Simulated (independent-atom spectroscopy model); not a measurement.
## Cs₂CaF₄: ion backscattering

Material: Cs₂CaF₄, density 4.225 g/cm³ (from a DFT-relaxed cell). Simulated ion backscattering from a thin film (Rutherford cross sections with L'Ecuyer screening, mean atomic weights, no energy loss or resonances); ideal resolution, and atoms about as light as the ion give no peak.

Input settings:

```yaml
task: "rbs"
elements: ["Cs", "Ca", "F"]
counts: [2, 1, 4]
density: 4.225   # g/cm^3
ion: "He"
ion_energy: 2.0   # MeV
scattering_angle: 160   # deg
```

Conditions: 2 MeV ⁴He ions, scattering angle 160°.

| energy (keV) | assignment | relative intensity | kinematic factor | cross section (b/sr) |
| --- | --- | --- | --- | --- |
| 872 | F | 5.0 | 0.4360 | 0.102 |
| 1356 | Ca | 6.5 | 0.6779 | 0.539 |
| 1779 | Cs | 100.0 | 0.8897 | 4.12 |
